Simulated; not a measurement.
CaZn₂P₂ in space group P-3m1 (No. 164; Ca on 1a, Zn on 2d, P on 2d) at seven volumes, plane-wave PAW r²SCAN, shape and atoms relaxed at each. One row is withheld.

| V (Å³/atom) | P (GPa) | gap on the k-mesh (eV) |
|---|---|---|
| 17.294 | 8.48 | 1.01 |
| 17.864 | 5.21 | 1.05 |
| 18.434 | 2.40 | 1.08 |
| 19.005 | 0.00 | 1.12 |
| 19.575 | -2.06 | 1.14 |
| 20.145 | -3.83 | 1.17 |
| 20.715 | ? | ? |

### Question
Fit the shown pressures and predict the withheld one.

### Answer
Third-order Birch–Murnaghan: P = (3/2)B₀(x^(7/2) − x^(5/2))[1 + (3/4)(B′ − 4)(x − 1)] with x = (V₀/V)^(2/3). Least squares on the six rows gives V₀ = 19.005 Å³/atom, B₀ = 74.06 GPa, B′ = 4.10. At V = 20.715, x = 0.9442 and P = -5.35 GPa. The run itself gave -5.34 GPa.

### Question
Do the same for the gap.

### Answer
A parabola in y = ln(V/V₀), fitted to the six rows by least squares, gives 1.19 eV at y = 0.0862. The run gave 1.19 eV.

The workflow started from a Materials Project entry (that database holds measured and hypothetical structures alike); the Crystallography Open Database files this formula in space group No. 164, but the cells were not matched. Whether it is the stable phase at ambient conditions was not checked. The r²SCAN relaxation kept the symmetry of its start; whether a distortion lowers the energy is not shown.

Potentials: the later of the program's two PAW sets.
